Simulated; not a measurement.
Raman lines of transverse zone-centre modes from r²SCAN (plane waves, PAW):

ω (cm⁻¹): 26 (vw), 89 (m), 139 (vw), 142 (m), 444 (vs), 445 (w), 474 (vs)

### Question
Pick the material that matches.
A) Ti2AlC, P6_3/mmc (Ti on 4f, Al on 2d, C on 2a)
B) SrTiO3, I4/mcm (Sr on 4b, Ti on 4c, O on 8h, O on 4a)
C) SiO2, P4_12_12 (Si on 4a, O on 8b)
D) TiSi, Pnma (Ti on 4c, Si on 4c)

### Answer
B, SrTiO3, I4/mcm (Sr on 4b, Ti on 4c, O on 8h, O on 4a)

The workflow started from a Materials Project entry (that database holds measured and hypothetical structures alike); the Crystallography Open Database files this formula in space group No. 140, but the cells were not matched. It is not the phase usual at ambient conditions (space group No. 221). The cell was relaxed with r²SCAN under the symmetry of its start. At this level the phase is dynamically unstable (imaginary phonons). The run is not spin-polarised.

Potentials: the earlier of the program's two PAW sets.
